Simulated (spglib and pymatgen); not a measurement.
**Ba(CdSb)2: a form to analyse**

```
CELL_PARAMETERS angstrom
      4.83140     0.00000     0.00000
     -2.41570     4.18412     0.00000
      0.00000     0.00000     8.15887
ATOMIC_POSITIONS crystal
  Ba 0.00000 0.00000 0.00000
  Cd 0.66667 0.33333 0.63284
  Cd 0.33333 0.66667 0.36716
  Sb 0.66667 0.33333 0.26539
  Sb 0.33333 0.66667 0.73461
```

Give the reciprocal lattice vectors (with 2π) and the volume of the Brillouin zone.

rows in 1/Å:
```
1.3005  0.7508  0.0000
0.0000  1.5017  0.0000
0.0000  0.0000  0.7701
```

Zone volume 1.504 Å⁻³.

Reduce the Γ-centred 6×6×4 Monkhorst–Pack mesh by symmetry and time reversal: how many points are left?

24 of 144.

Structure: Materials Project mp-8150, relaxed with DFT. Analysis: spglib and pymatgen, 0.01 Å.
